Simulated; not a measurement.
Input and command of a calculation (plane waves; scalar-relativistic PAW potentials unless the input names others):

```yaml
crystal:
  lattice:
    - [3.9275808815, 0.0, 0.0]
    - [0.0, 3.9275808815, 0.0]
    - [0.0, 0.0, 3.9275808815]
  atoms:
    - { symbol: Sb, position: [0.0, 0.0, 0.0] }
    - { symbol: Rh, position: [0.5, 0.5, 0.0] }
    - { symbol: Rh, position: [0.5, 0.0, 0.5] }
    - { symbol: Rh, position: [0.0, 0.5, 0.5] }
basis:
  ecutwfc: 500
kpoints:
  mp_grid: { grid: [10, 10, 10] }
hamiltonian:
  xc: r2scan
  pseudopotentials: { kind: nc }
scf:
  occupations: { method: fermi_dirac, width: 0.15 }
  max_iter: 80
output:
  forces: true
  eigenvalues: true
  stress: true
magnetization:
  spin_polarized: true
  spin_orbit: true
```

```bash
dft run input.yaml --threads 1 --pin off --max-ram 3072MiB --backend cpu --events-out ev --progress --plain --runs-dir out
```

Q: What will the program do with this input?

A: The program refuses it, because of spin-orbit coupling on scalar files and without noncollinear: true (magnetization: not typed → {"spin_polarized": true, "spin_orbit": true}; hamiltonian.pseudopotentials: not typed → {"kind": "nc"}). Without those keys it is accepted.

Abridged log:
```
Error: 2 input errors — fix all and re-run
  1. inconsistent input (magnetization.spin_orbit, magnetization.noncollinear): true requires noncollinear: true — spin–orbit coupling acts on 2-spinor wavefunctions; set both flags
  2. inconsistent input (magnetization.spin_orbit, hamiltonian.pseudopotentials.kind): true requires a fully-relativistic hamiltonian.pseudopotentials.kind (nc_fr or paw_fr), or kind: all_electron without datasets and paw, which then solves Dirac's equation on LAPW. paw_fr resolves this project's PAW files (source: dft) by j as it reads them
```